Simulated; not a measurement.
ZnS:
```cif
data_S15Zn15
_chemical_formula_sum 'Zn15 S15'
_space_group_name_H-M_alt 'R3m :H'
_space_group_IT_number 160
_space_group_name_Hall 'R 3 -2"'
_cell_length_a 3.84602
_cell_length_b 3.84602
_cell_length_c 47.26067
_cell_angle_alpha 90.000
_cell_angle_beta 90.000
_cell_angle_gamma 120.000
loop_
_atom_site_label
_atom_site_type_symbol
_atom_site_symmetry_multiplicity
_atom_site_Wyckoff_symbol
_atom_site_fract_x
_atom_site_fract_y
_atom_site_fract_z
_atom_site_occupancy
Zn1 Zn 3 a 0.00000 0.00000 0.60000 1
Zn2 Zn 3 a 0.00000 0.00000 0.86663 1
Zn3 Zn 3 a 0.00000 0.00000 0.46658 1
Zn4 Zn 3 a 0.00000 0.00000 0.00004 1
Zn5 Zn 3 a 0.00000 0.00000 0.73331 1
S1 S 3 a 0.00000 0.00000 0.05000 1
S2 S 3 a 0.00000 0.00000 0.78319 1
S3 S 3 a 0.00000 0.00000 0.64996 1
S4 S 3 a 0.00000 0.00000 0.51656 1
S5 S 3 a 0.00000 0.00000 0.91659 1
```
(The calculation used a cell of 10 atoms; values per cell refer to that cell.)

Relaxed at zero pressure with the unnamed program at the PBE level (PAW).

### Question
The volume is lowered by 6 % and shape and atoms relax at that volume. What pressure results, and how do the axes share the change?

### Answer
4.9 GPa; a -2.1 %, b -2.1 %, c -2.0 %; the energy rises by 18 meV/atom.

### Question
The gap sampled on the k-mesh is 2.06 eV before. And after?

### Answer
2.34 eV.

### Question
Give the new structure.

### Answer

Space group R3m, hexagonal axes (No. 160); a = 3.7658 Å, b = 3.7658 Å, c = 46.3379 Å, α = 90.00°, β = 90.00°, γ = 120.00°

```csv
atom,site,symmetry,x,y,z
Zn,3a,3m,0.0000,0.0000,0.6000
Zn,3a,3m,0.0000,0.0000,0.8666
Zn,3a,3m,0.0000,0.0000,0.4666
Zn,3a,3m,0.0000,0.0000,0.0001
Zn,3a,3m,0.0000,0.0000,0.7333
S,3a,3m,0.0000,0.0000,0.0500
S,3a,3m,0.0000,0.0000,0.7832
S,3a,3m,0.0000,0.0000,0.6499
S,3a,3m,0.0000,0.0000,0.5165
S,3a,3m,0.0000,0.0000,0.9166
```

The phase is kept; no other phase was compared at this pressure.

The workflow started from a Materials Project entry (that database holds measured and hypothetical structures alike); the Crystallography Open Database files this formula in space group No. 160, but the cells were not matched. It is not the phase usual at ambient conditions (space group No. 186, 216). The PBE relaxation kept the symmetry of its start; its stability against distortions is not shown here.

Potentials: the later of the program's two PAW sets.
